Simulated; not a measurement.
Ta$_{2}$N:
```xyz
9
Lattice="5.2909 0.0000 0.0000 -2.6455 4.5821 0.0000 0.0000 0.0000 4.9305" Properties=species:S:1:pos:R:3 pbc="T T T"
Ta     1.7644     3.0561     3.7134
Ta     0.8810     1.5260     1.2171
Ta     1.7620     0.0000     3.7134
Ta     3.5289     0.0000     1.2171
Ta    -0.8810     1.5260     3.7134
Ta    -1.7644     3.0561     1.2171
N      2.6455     1.5274     2.4653
N      0.0000     3.0547     2.4653
N      0.0000     0.0000     0.0000
```

Relaxed with r²SCAN. Special points in fractions of this cell's reciprocal vectors: Γ (0.000, 0.000, 0.000); M (0.500, 0.000, 0.000); K (0.333, 0.333, 0.000); A (0.000, 0.000, 0.500); L (0.500, 0.000, 0.500); H (0.333, 0.333, 0.500); H2 (0.333, 0.333, -0.500).

List the band energies nearest the Fermi level at these points for plane-wave PAW r²SCAN.

In eV from the Fermi level; about four levels below and three above (degenerate sets whole), none deeper than 8.9 eV; points with the same levels are listed once.

```tsv
k	below	above
Γ	-0.54 -0.54 -0.46 -0.04 -0.04	0.81 0.81 1.79 1.79
M	-2.59 -2.32 -2.10 -1.58	0.34 0.60 1.01
K	-3.15 -3.15 -2.00 -2.00 -1.78	0.75 0.75 1.20
A	-1.90 -1.90 -1.51 -1.51 -0.97	0.64 0.64 0.96
L	-1.38 -1.28 -0.86 -0.21	0.15 0.20 0.64
H	-1.58 -1.58 -0.57 -0.57	0.75 0.93 1.36 1.36
```

Space group P-31m. The first step of the workflow began from a Materials Project structure, measured or hypothetical; the Crystallography Open Database copy checked does not list it. Whether it is the stable phase at ambient conditions was not checked. Symmetry was held in the r²SCAN relaxation; whether a distortion lowers the energy is not shown. No spin polarisation was allowed. With an odd number of electrons in the cell and no spin polarisation, the count alone makes it a metal. Scalar-relativistic: spin–orbit coupling is off unless named, which matters more the heavier the elements.

Potentials: the later of the program's two PAW sets.
